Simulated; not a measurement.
An input:

Input:
```yaml
crystal:
  lattice:
    - [-2.1886678955, 2.1886678955, 6.8417888101]
    - [2.1886678955, -2.1886678955, 6.8417888101]
    - [2.1886678955, 2.1886678955, -6.8417888101]
  atoms:
    - { symbol: La, position: [0.5, 0.5, 0.0] }
    - { symbol: La, position: [0.25, 0.75, 0.5] }
    - { symbol: Si, position: [0.8352389327, 0.3352389327, 0.5] }
    - { symbol: Si, position: [0.0852389327, 0.0852389327, 0.0] }
    - { symbol: Si, position: [0.9147610673, 0.9147610673, 0.0] }
    - { symbol: Si, position: [0.6647610673, 0.1647610673, 0.5] }
kpoints:
  mp_grid: { grid: [13, 13, 13] }
hamiltonian:
  xc: r2scan
  pseudopotentials: { paw: { folder: ./paw }, kind: paw }
scf:
  occupations: { method: gaussian, width: 0.05 }
relax:
  f_tol: 0.01
  max_steps: 60
  cell: { stress_tol: 0.008 }
output: { eigenvalues: true }
```

How many symmetry operations and irreducible k-points will the run report?

16 operations, 196 of 2197 k-points.

With a cutoff of 500 eV, how many plane waves at Γ?

3305.

It took very roughly 6 core-minutes on shared server cores.

Space group I4_1/amd. The workflow started from a Materials Project entry (that database holds measured and hypothetical structures alike); the Crystallography Open Database files this formula in space group No. 141, but the cells were not matched. Whether it is the stable phase at ambient conditions was not checked. Symmetry was held in the r²SCAN relaxation; whether a distortion lowers the energy is not shown. Spin–orbit coupling is left out wherever it is not named.

Potentials: the earlier of the program's two PAW sets. The files were generated under PBE; for other functionals the program regenerates the frozen cores, and for LDA and PBEsol the local potential too.

The program is a plane-wave DFT code.
